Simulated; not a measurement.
According to DFT-PBE with PAW potentials, B2O3 in the trigonal phase (P3_121; B on 6c, O on 6c, O on 3a) relaxes to a = 4.404 Å, c = 8.894 Å. B has 3 nearest neighbours from 1.37 Å (trigonal planar); O on 6c has 2 nearest neighbours from 1.38 Å (bent); O on 3a has 2 nearest neighbours from 1.37 Å (bent). Against the elements it lies at -2.35 eV/atom, with no fitted shifts.

The Kohn–Sham gap is 6.29 eV (indirect).

The workflow started from a Materials Project entry (that database holds measured and hypothetical structures alike); the Crystallography Open Database files this formula in space group No. 152, but the cells were not matched. Whether it is the stable phase at ambient conditions was not checked. The cell was relaxed with PBE under the symmetry of its start; its stability against distortions is not shown here. The references are the lowest solids computed at this level, not always the standard phases (solids in place of the gases).

Potentials: the earlier of the program's two PAW sets.
